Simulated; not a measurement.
Sheets of one type (P-4m2), r²SCAN+D4 in a plane-wave PAW code; HSE06 gaps on those cells.

| layer | a (Å) | thickness (Å) |
|---|---|---|
| Bi | 6.745 | 2.09 |
| Sn | 6.631 | 0.51 |
| Ge | (withheld) | (withheld) |
| P | 4.830 | 1.40 |
| As | 5.332 | 1.52 |

Task: What belongs in the gaps?

Result: 
- Ge, a (Å): 5.649
- Ge, thickness (Å): 0.28

All cells were relaxed under the symmetry of their starts (and spin orders); stability against distortions was not tested throughout. Scalar-relativistic: spin–orbit coupling is off unless named, which matters more the heavier the elements. Constructed layers (a layer type filled with these elements): Bi, P-4m2 layer; Sn, P-4m2 layer; Ge, P-4m2 layer; P, P-4m2 layer; As, P-4m2 layer.

Potentials: the later of the program's two PAW sets.
